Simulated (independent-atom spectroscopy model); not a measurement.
## X-ray reflectivity of Ta / SrTiO₃

Simulated: specular X-ray reflectivity by Parratt recursion with Névot-Croce roughness and Henke factors; no beam divergence or background; θ is the grazing angle of incidence, not 2θ. Photon energy 8047.8 eV; layers from the top.

| layer | density (g/cm³) | thickness (nm) | roughness of its top (nm) |
| --- | --- | --- | --- |
| Ta | 14.4 | 2.48 | 0.57 |
| SrTiO₃ | 5.12 | substrate | 0.45 |

(θ (°), log₁₀ R): (0.100, -0.02), (0.150, -0.03), (0.200, -0.04), (0.250, -0.06), (0.300, -0.11), (0.350, -0.47), (0.400, -0.70), (0.450, -0.87), (0.500, -1.01), (0.550, -1.15), (0.600, -1.27), (0.650, -1.39), (0.700, -1.51), (0.750, -1.62), (0.800, -1.74), (0.850, -1.85), (0.900, -1.97), (0.950, -2.08), (1.000, -2.20), (1.050, -2.33), (1.100, -2.45), (1.150, -2.59), (1.200, -2.72), (1.250, -2.86), (1.300, -3.01), (1.350, -3.17), (1.400, -3.33), (1.450, -3.51), (1.500, -3.71), (1.550, -3.92), (1.600, -4.15), (1.650, -4.42), (1.700, -4.73), (1.750, -5.13), (1.800, -5.64), (1.850, -6.17), (1.900, -5.93), (1.950, -5.57), (2.000, -5.34), (2.050, -5.20), (2.100, -5.11), (2.150, -5.06), (2.200, -5.03), (2.250, -5.03), (2.300, -5.04), (2.350, -5.06), (2.400, -5.10), (2.450, -5.14), (2.500, -5.20), (2.550, -5.26)

The reflectivity stays below one half from 0.35° on. Away from its ends the grid shows 1 minimum deeper than 0.02 in log₁₀ R, and log₁₀ R is -5.3 at 2.55°.
